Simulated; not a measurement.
Input file for the program:

Input:
```yaml
crystal:
  lattice:
    - [2.2660308622, 0.0, 0.0]
    - [-1.1330154311, 1.9624402924, 0.0]
    - [0.0, 0.0, 3.557491141]
  atoms:
    - { symbol: Be, position: [0.3333333333, 0.6666666667, 0.75] }
    - { symbol: Be, position: [0.6666666667, 0.3333333333, 0.25] }
kpoints:
  mp_grid: { grid: [21, 21, 12] }
basis: { xc_grid: 2 }
hamiltonian:
  xc: pbe
  pseudopotentials: { kind: paw }
scf:
  occupations: { method: gaussian, width: 0.1 }
relax:
  f_tol: 0.002
  max_steps: 60
  cell: { stress_tol: 0.03 }
output: { eigenvalues: true }
```

Output (shortened):

```
Pseudopotential: Be, paw, valence charge 2
Functional definition: PBE
Crystal: 2 atoms, lattice volume = 15.820 Å³
Basis set: ecut = 420 eV, 311 PW (Γ), exchange–correlation on 32×32×48 points (8 copies of the dense FFT grid, shifted against one another)
Bands: 6, of which v1, the nominal top of the filled ones, is band 2 counted from 1 (1 counted from 0)
Symmetry: 24 space group operations
Space group: P63/mmc (ITA 194), of the structure as read, at distance tolerance 2.5e-5 Å
k-points: 336 of 5292
SCF iter   1: F=—  HF=-185.524097 eV  |F-HF|=—  |Δ(HF+E_count)|=         —  Δρ=1.24e-3  dr2=1.64e-4  ethr=1.77e-3  ⟨swp⟩=5.4  Hψ=17504  notcnv=0
preconditioner: auto → none
SCF iter   2: F=—  HF=-185.524114 eV  |F-HF|=—  |Δ(HF+E_count)|=   1.64e-5  Δρ=7.68e-4  dr2=6.56e-5  ethr=4.11e-6  ⟨swp⟩=1.3  Hψ=4810  notcnv=0
SCF iter   3: F=—  HF=-185.524155 eV  |F-HF|=—  |Δ(HF+E_count)|=   4.15e-5  Δρ=2.53e-5  dr2=5.28e-8  ethr=1.64e-6  ⟨swp⟩=1.0  Hψ=2014  notcnv=0
iter 4 did not close the SCF: its close was put off for the readings that it lacked (scf_convergence_deferred on its scf_iter line)
SCF iter   4: F=-185.524155 eV  HF=-185.524155 eV  |F-HF|=4.53e-10  |Δ(HF+E_count)|=   3.57e-7  Δρ=4.22e-6  dr2=2.19e-9  ethr=1.32e-9  ⟨swp⟩=2.2  Hψ=2635  notcnv=0
iter 5 did not close the SCF: its close was put off for the readings that it lacked (scf_convergence_deferred on its scf_iter line)
SCF iter   5: F=-185.524155 eV  HF=-185.524155 eV  |F-HF|=1.59e-12  |Δ(HF+E_count)|=  4.03e-10  Δρ=5.02e-7  dr2=2.24e-11  ethr=5.48e-11  ⟨swp⟩=1.0  Hψ=2016  notcnv=0
SCF iter   6: F=-185.524155 eV  HF=-185.524155 eV  |F-HF|=2.84e-14  |Δ(HF+E_count)|=  2.67e-12  Δρ=2.88e-8  dr2=8.35e-14  ethr=1.00e-12  ⟨swp⟩=1.0  Hψ=5074  notcnv=0
SCF 1 converged in 6 iterations: F = -185.524155 eV  dr2 = 8.35e-14
relax step   1: F+E_penalty+E_count = -185.52415466 eV  Δ(F+E_penalty+E_count) = +0.000e0 eV  max|allowed force component| = 1.480e-16 eV/Å  Δτ_max = 0.0000 Å  P = -0.003 GPa  Ω = 15.820 Å³  (6 SCF iters, dr2 threshold 1.00e-7 eV, accepted)
Crystal: 2 atoms, lattice volume = 15.816 Å³
iter 1 solved again at ethr=1.88e-7 eV; its pass at ethr=3.10e-3 eV (dr2=7.51e-6 eV) is discarded
SCF iter   1: F=—  HF=-185.524273 eV  |F-HF|=—  |Δ(HF+E_count)|=         —  Δρ=2.57e-4  dr2=7.47e-6  ethr=1.88e-7  ⟨swp⟩=2.6  Hψ=19265  notcnv=0
preconditioner: auto → none
SCF iter   2: F=—  HF=-185.524342 eV  |F-HF|=—  |Δ(HF+E_count)|=   6.96e-5  Δρ=1.21e-4  dr2=1.62e-6  ethr=1.87e-7  ⟨swp⟩=1.0  Hψ=2016  notcnv=0
SCF iter   3: F=-185.524342 eV  HF=-185.524342 eV  |F-HF|=4.18e-10  |Δ(HF+E_count)|=   1.78e-7  Δρ=3.79e-6  dr2=1.08e-9  ethr=5.00e-9  ⟨swp⟩=2.3  Hψ=5817  notcnv=0
SCF 2 converged in 3 iterations: F = -185.524342 eV  dr2 = 1.08e-9
relax step   2: F+E_penalty+E_count = -185.52434190 eV  Δ(F+E_penalty+E_count) = -1.872e-4 eV  max|allowed force component| = 9.252e-17 eV/Å  Δτ_max = 0.0000 Å  P = -0.014 GPa  Ω = 15.816 Å³  energy of the carried Pulay correction = +2.114e-6 eV  (3 SCF …
Crystal: 2 atoms, lattice volume = 15.814 Å³
iter 1 solved again at ethr=3.45e-9 eV; its pass at ethr=3.10e-3 eV (dr2=1.38e-7 eV) is discarded
SCF iter   1: F=—  HF=-185.524274 eV  |F-HF|=—  |Δ(HF+E_count)|=         —  Δρ=3.60e-5  dr2=1.38e-7  ethr=3.45e-9  ⟨swp⟩=2.3  Hψ=19195  notcnv=0
preconditioner: auto → none
SCF iter   2: F=—  HF=-185.524345 eV  |F-HF|=—  |Δ(HF+E_count)|=   7.08e-5  Δρ=1.53e-5  dr2=2.50e-8  ethr=3.45e-9  ⟨swp⟩=2.5  Hψ=2656  notcnv=0
SCF iter   3: F=-185.524345 eV  HF=-185.524345 eV  |F-HF|=5.06e-11  |Δ(HF+E_count)|=   2.24e-9  Δρ=1.62e-6  dr2=2.23e-10  ethr=4.22e-10  ⟨swp⟩=3.0  Hψ=4379  notcnv=0
SCF 3 converged in 3 iterations: F = -185.524345 eV  dr2 = 2.23e-10
relax step   3: F+E_penalty+E_count = -185.52434460 eV  Δ(F+E_penalty+E_count) = -2.706e-6 eV  max|allowed force component| = 2.961e-16 eV/Å  Δτ_max = 0.0000 Å  P = -0.005 GPa  Ω = 15.814 Å³  energy of the carried Pulay correction = +2.722e-6 eV  (3 SCF …
Crystal: 2 atoms, lattice volume = 15.814 Å³
iter 1 solved again at ethr=9.78e-10 eV; its pass at ethr=3.10e-3 eV (dr2=3.91e-8 eV) is discarded
SCF iter   1: F=—  HF=-185.524270 eV  |F-HF|=—  |Δ(HF+E_count)|=         —  Δρ=5.64e-6  dr2=1.64e-9  ethr=9.78e-10  ⟨swp⟩=3.1  Hψ=23715  notcnv=0
preconditioner: auto → none
SCF iter   2: F=—  HF=-185.524341 eV  |F-HF|=—  |Δ(HF+E_count)|=   7.08e-5  Δρ=1.73e-6  dr2=5.71e-11  ethr=4.11e-11  ⟨swp⟩=2.0  Hψ=2708  notcnv=0
SCF iter   3: F=—  HF=-185.524341 eV  |F-HF|=—  |Δ(HF+E_count)|=  2.29e-10  Δρ=9.26e-7  dr2=1.61e-11  ethr=1.00e-12  ⟨swp⟩=4.1  Hψ=5387  notcnv=0
SCF iter   4: F=-185.524341 eV  HF=-185.524341 eV  |F-HF|=5.68e-14  |Δ(HF+E_count)|=  9.27e-11  Δρ=2.15e-8  dr2=4.10e-14  ethr=1.00e-12  ⟨swp⟩=4.1  Hψ=5080  notcnv=0
SCF 4 converged in 4 iterations: F = -185.524341 eV  dr2 = 4.10e-14
relax step   4: F+E_penalty+E_count = -185.52434060 eV  Δ(F+E_penalty+E_count) = +4.001e-6 eV  max|allowed force component| = 2.776e-16 eV/Å  Δτ_max = 0.0000 Å  P = -0.005 GPa  Ω = 15.814 Å³  stress off target by 5.94e-3 GPa  SCF on the basis re-selected at …
basis re-selected at this cell: Δ(F+E_penalty+E_count) = +4.001e-6 eV, ΔP = +0.000 GPa vs the last step
the relaxation is at rest under the 24 symmetry operations that the run kept from its start: a minimum is not shown …
SCF converged after 4 iterations
Stability not checked: this state was not tested for a lower state beside it, because too few of the mixer's solves of this state at the end of the SCF gave a …
Free energy (F): -185.524341 eV
Harris-Foulkes:  -185.524341 eV  (|F-HF|=5.68e-14)
Internal energy: -185.522802 eV  (E = F + TS)
E sigma→0 (E₀):  -185.523572 eV
Entropy (-TS):   -0.001538 eV (-0.769 meV/atom)
Fermi energy:    8.166606 eV
--- Per-component energies (eV) ---
  E_band       = 12.281635
  E_kinetic    = 42.090533
  E_local      = 5.669883  (includes V_loc(G=0)·N_el)
  E_nonlocal   = 8.872905
  E_hartree    = 0.081663
  E_xc         = -39.603046
  E_vxc        = -41.662659  (∫ρ·V_xc dr)
  E_paw        = -119.148150  (= ΣΔE_a)
  E_vpaw       = -2.852352  (= ΣTr[D̂ρ^β])
  E_aug_tail   = -0.000001  (compensation charges beyond the density's cutoff)
  E_ewald      = -83.486589
  E_smearing   = -0.001538  (= −TS)
  E_closure    = 0.000000  (closes the sum)
  Σ components = -185.524341   (vs F -185.524341, Δ=0.00e0)
  [band-id]    e_kinetic+e_local+e_nonlocal+2·e_hartree+e_vxc+e_vpaw+e_augmentation_tail = 12.281635   (vs E_band 12.281635, Δ=-9.75e-9)
--- Forces (eV/Å), atoms counted from 1 ---
  atom   1  Be     0.00000000     0.00000000     0.00000000
  atom   2  Be     0.00000000     0.00000000     0.00000000
  max |Σ_I F_I| component: 1.11e-16 eV/Å
--- Stress (GPa, compression-positive) ---
       -0.004499       0.000000       0.000000
        0.000000      -0.004499       0.000000
        0.000000       0.000000      -0.005942
  P = ⅓ Tr σ = -0.0050 GPa (-0.050 kbar)
--- Band table (eV; the first three rows and the last of 336) ---
  k-point 0: bands = ["-3.2227", "3.6737", "9.2180", "24.1356", "24.1356", "26.9826"]
  k-point 1: bands = ["-3.1626", "3.3132", "9.7187", "24.1905", "24.1905", "26.9634"]
  k-point 2: bands = ["-2.9823", "2.4865", "10.9644", "24.3522", "24.3522", "26.8958"]
  k-point 335: bands = ["7.0003", "7.0003", "8.4899", "8.4899", "14.4204", "14.4204"]
--- Relaxed structure (3 steps of the walk, 3 accepted, 1 SCFs on fresh bases) ---
  F+E_penalty+E_count = -185.52434060 eV   max|allowed force component| = 2.776e-16 eV/Å   (the final SCF, on the basis selected at the relaxed cell)
  cell:  # Å, volume = 15.8140 Å³
    - [2.262678705217572, 0.0, 0.0]
    - [-1.131339352608786, 1.9595372393204988, 0.0]
    - [0.0, 0.0, 3.566699290649998]
  atoms:
    - { symbol: Be, position: [0.33333333333333326, 0.6666666666666665, 0.75] }
    - { symbol: Be, position: [0.6666666666666666, 0.33333333333333326, 0.25] }
```

Cost: roughly 12 core-seconds on shared cores.

Space group P6_3/mmc (hcp (Mg type)). Symmetry was held in the PBE relaxation.

Potentials: the later of the program's two PAW sets.

The program is a plane-wave DFT code.
